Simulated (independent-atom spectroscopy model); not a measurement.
**Electron backscattering and penetration of BaHo₂Te₄**

Material: BaHo₂Te₄, density 6.509 g/cm³ (from a DFT-relaxed cell). Monte Carlo simulation with 6000 electron tracks, free-atom Dirac elastic cross sections and the Joy-Luo stopping power; no straggling, secondaries or channelling.

Beam tilt 30° from the normal.

```csv
beam (keV),backscatter coefficient,mean exit energy / beam energy,depth holding 99 % of tracks (nm),median deposition depth (nm),radius holding 90 % of exits (nm)
2,0.44,0.73,52,14,25
25,0.48,0.77,2100,600,1200
30,0.49,0.77,2800,800,1500
```

Run: 1.9 s of CPU time on 1 thread of Intel(R) Xeon(R) Processor @ 2.60GHz (shared host), peak memory 0.87 GiB.
